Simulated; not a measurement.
A scan (energy against volume; even scaling of the relaxed cell, symmetry kept) gave these values. All values below come from PBEsol (plane waves to 420 eV, PAW, scalar-relativistic).

Bulk modulus at fixed cell shape B₀ (third-order Birch-Murnaghan fit): 242 GPa
Pressure derivative B₀′ (fit): 4.4
Equilibrium volume of the fit: 13.02 Å³/atom

Q: Of these crystals, all scanned alike, which one is it?
A) Ta₂O₅ (space group Pmmm)
B) Pb₂Au (space group I4/mcm)
C) hypothetical SiC (space group Pnma)
D) ZrSiS (space group P4/nmm)

A: A, Ta₂O₅ (space group Pmmm). The others have, for the bulk modulus at fixed cell shape: ZrSiS 141 GPa, SiC 182 GPa, Pb2Au 68.5 GPa

All were relaxed with their symmetry unable to fall. SiC was placed on the given prototype; in this space group it isn't among the measured cells at hand, so it is a hypothetical phase, unless it forms under other conditions; the measured ambient cells at hand have space group No. 186 or 216. Spin-orbit coupling is left out. Ta2O5 is run without spin polarisation. The relaxation of Pb2Au began in Ibam and ended in this group. The relaxation of Ta2O5 began in Pccm and ended in this group. ZrSiS is run without spin polarisation. Left out: 2 of 9 points, with atoms too close for the PAW data. With the shape held, the modulus is that of even scaling; a crystal free to change shape is softer.

(A scan under strain: stresses follow from slopes of the energy per volume, elastic moduli from its curvatures.)
